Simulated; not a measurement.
NiSb:
```cif
data_Ni2Sb2
_chemical_formula_sum 'Ni2 Sb2'
_space_group_name_H-M_alt 'P 1'
_space_group_IT_number 1
_cell_length_a 3.97416
_cell_length_b 3.97416
_cell_length_c 5.15929
_cell_angle_alpha 90.000
_cell_angle_beta 90.000
_cell_angle_gamma 120.000
loop_
_space_group_symop_operation_xyz
  'x, y, z'
loop_
_atom_site_label
_atom_site_type_symbol
_atom_site_fract_x
_atom_site_fract_y
_atom_site_fract_z
_atom_site_occupancy
Ni1 Ni 0.00000 0.00000 0.00000 1
Ni2 Ni 0.00000 0.00000 0.50000 1
Sb1 Sb 0.33333 0.66667 0.25000 1
Sb2 Sb 0.66667 0.33333 0.75000 1
```

Relaxed with PBE in a plane-wave PAW code. Indices refer to the conventional cell of P6_3/mmc, a = b = 3.9742 Å, c = 5.1593 Å, α = β = 90.00°, γ = 120.00°.

Simulate the powder diffraction pattern (Cu Kα, λ = 1.54184 Å; lines above 1 %) up to 2θ = 90°.

Simulated powder pattern, Cu Kα, λ = 1.54184 Å (kinematic, ideal powder, no thermal factors, no anomalous dispersion; the 30 strongest lines at most, above 1 %, up to 2θ = 90°):

| 2θ (°) | d (Å) | I/Imax (%) | hkl |
|---|---|---|---|
| 31.24 | 2.863 | 100 | (1 0 -1 1) |
| 34.78 | 2.580 | 3.5 | (0002) |
| 43.86 | 2.064 | 56 | (1 0 -1 2) |
| 45.66 | 1.987 | 54 | (1 1 -2 0) |
| 56.36 | 1.632 | 18 | (2 0 -2 1) |
| 58.64 | 1.574 | 4.9 | (1 1 -2 2) |
| 60.15 | 1.538 | 15 | (1 0 -1 3) |
| 65.17 | 1.432 | 16 | (2 0 -2 2) |
| 73.41 | 1.290 | 4.2 | (0004) |
| 75.35 | 1.261 | 15 | (2 1 -3 1) |
| 78.65 | 1.216 | 6.8 | (2 0 -2 3) |
| 83.17 | 1.162 | 16 | (2 1 -3 2) |
| 84.44 | 1.147 | 8.6 | (3 0 -3 0) |

Symmetry was held in the PBE relaxation; of distortions, only those at the zone centre were tested. The workflow began spin-polarised and lost its moments. Spin–orbit coupling is left out wherever it is not named.

Potentials: the later of the program's two PAW sets.
